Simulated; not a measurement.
Calculated coordination and ²⁷Al quadrupole coupling for Mg₁₃Al₁₆

Cell: a Materials Project structure (computed, not necessarily an observed phase).

Space group I-43m (No. 217); a = 10.4234 Å.

```
site  Wyckoff  site symmetry       x       y       z
 Mg1      24g            ..m  0.1425  0.8575  0.5449
Mg13       2a           -43m  0.0000  0.0000  0.0000
Al14      24g            ..m  0.9096  0.0904  0.2761
Al26       8c            .3m  0.6717  0.3283  0.3283
```

One atom of each set is listed; the run and its k-mesh use a cell of 29 atoms with edges of 9.03, 9.03, 9.03 Å.

Method: Kohn–Sham DFT, r2SCAN, plane waves and PAW, scalar-relativistic, 500 eV cutoff, Γ-centred 5×5×5 k-points, Fermi–Dirac smearing 0.05 eV.

Q(²⁷Al) = 146.6 mb.

Problem. Rank these Al sites by |C_Q|, smallest first.
A. Al26: 7 Mg at 2.99–3.55 Å, 9 Al at 3.06–3.55 Å
B. Al14: 5 Al at 2.66–3.06 Å, 6 Mg at 2.90–3.17 Å

Solution. A (1.24 MHz, η = 0.00), B (1.76 MHz, η = 0.60).

An axis of threefold or higher order runs through Al26, so V_zz lies along it and η is zero.

The largest force is 0.4 eV/Å, so the atoms aren't at the calculated equilibrium and relaxing them would move these values. The run finds no gap above 0.1 eV (a metal, or nearly one), so the gradients can move by 10 % or more with the k-mesh. With these PAW files V_zz is typically within 2 to 3 % of all-electron values, but misses above 10 % occur on Al.

The run behind this (29 atoms in its input) took 3 min of wall time on one thread of Arm Neoverse V1. The command was `dft run input.yaml --threads 1 --pin off --max-ram 2560MiB --backend cpu --events-out ev --progress --plain --runs-dir out`. The host was shared with other jobs. The program was a development build.
